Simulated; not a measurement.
The relaxed structure here is a generated cell of Ga: the first start was made by a random draw of sites in a space group, and the end was not matched to a known phase here, so it may be hypothetical. Known forms of Ga include space group No. 64.

The end point of a relaxation of Ga. Space group P6₃/mmc (No. 194). All values below come from r2SCAN (plane waves to 500 eV, PAW, scalar-relativistic).

```cif
data_Ga2
_chemical_formula_sum 'Ga2'
_space_group_name_H-M_alt 'P63/mmc'
_space_group_IT_number 194
_space_group_name_Hall '-P 6c 2c'
_cell_length_a 4.09024
_cell_length_b 4.09024
_cell_length_c 2.75244
_cell_angle_alpha 90.000
_cell_angle_beta 90.000
_cell_angle_gamma 120.000
loop_
_atom_site_label
_atom_site_type_symbol
_atom_site_symmetry_multiplicity
_atom_site_Wyckoff_symbol
_atom_site_fract_x
_atom_site_fract_y
_atom_site_fract_z
_atom_site_occupancy
Ga1 Ga 2 c 0.33333 0.66667 0.25000 1
```

```yaml
volume_per_atom: 19.94 Å³
band_gap: zero (metallic)
Density of states at the Fermi level: about 0.39 states/eV/atom (0.05 eV Fermi–Dirac broadening, 13×13×17 k-mesh)
shortest_distances: Ga–Ga 2.73 Å
k-mesh: 13×13×17
```

No spin polarisation in the result.

The run could not lose the symmetry of its start, so the end can be a saddle point.

All atoms sit on sites fixed by symmetry, so only the cell could relax.
